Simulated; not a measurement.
Problem. Nb2O5 in space group C2/c (No. 15; Nb on 8f, O on 8f, O on 4e, O on 8f) is relaxed with DFT-r²SCAN with PAW potentials. What lattice parameters of the conventional cell result?

Solution. a = 12.792 Å, b = 4.894 Å, c = 5.580 Å, β = 104.6°.

Problem. Give the free coordinates with the occupied sites.

Solution. In one choice of origin and axes:

```tsv
atom	site	symmetry	x	y	z
Nb	8f	1	0.3597	0.2577	0.2494
O	8f	1	0.2055	0.0700	0.1280
O	4e	2	0.0000	0.1059	0.7500
O	8f	1	0.3901	0.0548	0.5268
```

Problem. Is it a metal or does it have a gap at this level?

Solution. A gap of 3.06 eV, indirect.

The first step of the workflow began from a Materials Project structure, measured or hypothetical; the Crystallography Open Database files this formula in space group No. 15, but the cells were not matched. Its standing as an ambient phase is unchecked. The r²SCAN relaxation kept the symmetry of its start; its stability against distortions is not shown here. The run is not spin-polarised. Spin–orbit coupling is left out wherever it is not named.

Potentials: the earlier of the program's two PAW sets. The files were generated under PBE; for other functionals the program regenerates the frozen cores, and for LDA and PBEsol the local potential too.
